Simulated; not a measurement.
Simulated powder pattern, Cu Kα, λ = 1.54184 Å (kinematic, ideal powder, no thermal factors, no anomalous dispersion; the 30 strongest lines at most, above 1 %, up to 2θ = 90°):

| 2θ (°) | I/Imax (%) |
|---|---|
| 14.73 | 1.1 |
| 20.99 | 2.6 |
| 25.74 | 100 |
| 29.85 | 1.1 |
| 33.44 | 3.0 |
| 36.66 | 1.9 |
| 42.62 | 50 |
| 42.73 | 25 |
| 50.36 | 15 |
| 50.55 | 31 |
| 57.53 | 1.0 |
| 61.68 | 3.8 |
| 62.02 | 8.2 |
| 63.97 | 1.0 |
| 68.13 | 12 |
| 68.28 | 6.1 |
| 77.94 | 7.6 |
| 78.17 | 16 |
| 83.55 | 3.2 |
| 83.85 | 3.3 |
| 84.00 | 6.9 |

The pattern belongs to a structure relaxed with plane-wave PAW PBE.

### Question
Pick the material that matches.
(A) GeS, Pnma (Ge on 4c, S on 4c)
(B) TiSi2, Cmcm (Ti on 4c, Si on 4c, Si on 4c)
(C) SnO2, rutile
(D) SnGe3, P-4m2 (Ge on 2g, Ge on 1a, Sn on 1c)

### Answer
D, SnGe3, P-4m2 (Ge on 2g, Ge on 1a, Sn on 1c)

### Question
Give the lattice parameters.

### Answer
a = 4.233 Å, c = 6.015 Å.

The start of the workflow was typed in or built on a structure type; neither database checked (COD, Materials Project) lists it. Its standing as an ambient phase is unchecked. The PBE relaxation kept the symmetry of its start; whether a distortion lowers the energy is not shown. Spin–orbit coupling is left out wherever it is not named.

Potentials: the earlier of the program's two PAW sets.
